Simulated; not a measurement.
With plane-wave PAW PBE, C in the cubic phase (Fd-3m; C on 8b, C on 32e) relaxes to a = 9.634 Å. C on 8b has 4 nearest neighbours from 1.48 Å (tetrahedral).

The Kohn–Sham gap is 4.67 eV (smallest direct gap 4.69 eV). The valence maximum lies on the Γ–L line, 96 % of the way from Γ and the conduction minimum on the K–Γ line, 11 % of the way from K (12 equivalent valleys). The electron mass is 1.3, 3.4, 9.0 mₑ (principal values).

The bulk modulus is 836 kbar.

The start of the workflow was typed in or built on a structure type. Its sites differ from those of the usual phase in this space group: another stacking or structure type. The cell was relaxed with PBE under the symmetry of its start; its stability against distortions is not shown here.

Potentials: the earlier of the program's two PAW sets.
